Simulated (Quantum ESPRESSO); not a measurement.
```
CELL_PARAMETERS angstrom
      0.00000     3.69936     3.69936
      3.69936     0.00000     3.69936
      3.69936     3.69936     0.00000
ATOMIC_POSITIONS crystal
  O  0.62500 0.62500 0.12500
  O  0.62500 0.12500 0.62500
  O  0.62500 0.62500 0.62500
  O  0.12500 0.62500 0.62500
  Si 0.75000 0.75000 0.75000
  Si 0.50000 0.50000 0.50000
```

The geometry is that of Materials Project entry mp-8352, symmetrised and not relaxed again.

Problem. What does PBEsol (Quantum ESPRESSO, PseudoDojo norm-conserving, 84 Ry, no spin-orbit coupling) give for the electronic structure near the Fermi level?

Solution. The PBEsol gap is 5.57 eV and nearly direct: the edges lie at L and Γ, the smallest direct gap within 0.02 eV of it. Another valence extremum on the path lies within 0.02 eV, too close to call. 

This is not the ordinary phase of the substance.
